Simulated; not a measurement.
Ga (Cmcm), relaxed with r²SCAN (plane waves, PAW): a = 7.623 Å, b = 4.616 Å, c = 4.557 Å, α = 90.00°, β = 90.00°, γ = 90.00°.

| Property | Value |
|---|---|
| B₀ by P(V) fit (GPa) | 54.6 |
| highest Γ mode, no LO–TO term (cm⁻¹) | 246 |

Task: The same phase is relaxed and computed with LDA in the same code. What are the cell and these values now?

Result: a = 7.538 Å, b = 4.512 Å, c = 4.504 Å, α = β = γ = 90.00°.

- B₀ by P(V) fit (GPa) = 56.7
- highest Γ mode, no LO–TO term (cm⁻¹) = 249

Not the usual ambient phase: Ga, Cmcm (Ga on 8g). All cells were relaxed under the symmetry of their starts (and spin orders); stability against distortions was not tested throughout. Spin–orbit coupling is left out wherever it is not named.

Potentials: the earlier of the program's two PAW sets. The files were generated under PBE; for other functionals the program regenerates the frozen cores, and for LDA and PBEsol the local potential too.

The program is a plane-wave DFT code.
